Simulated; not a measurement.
GePt₂ and its competing phases

Level of theory: DFT PBE, scalar-relativistic, plane waves, PAW. All cells share a 420 eV cutoff and Γ-centred k meshes spaced at most about 0.3 Å⁻¹ (about 0.25 or finer for metals, 2π included). No spin polarisation.

Energies over the elements count from the elements' standard structures at the same level, with no fitted energy shifts.

All energies are static (0 K, no zero-point motion). These runs have no spin–orbit coupling, which can matter for Pt.

The competitors are the elements and 6 reference phases of this chemical system (from databases or known types: Ge2Pt, Ge2Pt3, Ge3Pt2, GePt, GePt2, GePt3), relaxed at the same level; other known phases may be missing.

The candidate was reached from: random cell.

```yaml
crystal:
  lattice:
    - [3.48461, 0.00000, 0.00000]
    - [0.00000, 3.48461, 0.00000]
    - [0.00000, 0.00000, 4.80572]
  atoms:
    - { symbol: Ge, position: [0.00000, 0.00000, 0.00000] }
    - { symbol: Pt, position: [0.00000, 0.00000, 0.50000] }
    - { symbol: Pt, position: [0.50000, 0.50000, 0.00000] }
```

Question: Where does it stand against these competitors?

Answer: Not stable. Its formation energy is 0.373 eV/atom. The lowest competing mixture at this composition is this:

```tsv
phase	space group	source	share of atoms	ΔE_f (eV/atom)
GePt3	C2/m (No. 12)	Materials Project	0.4444	-0.317
Ge2Pt3	Pnma (No. 62)	COD	0.5556	-0.425
```

The mixture lies at -0.377 eV/atom, and the candidate lies 0.75 eV/atom above it. The candidate matches no cell in the subsets of the Crystallography Open Database and the Materials Project at hand. A phase this far over the hull is unlikely to be made.
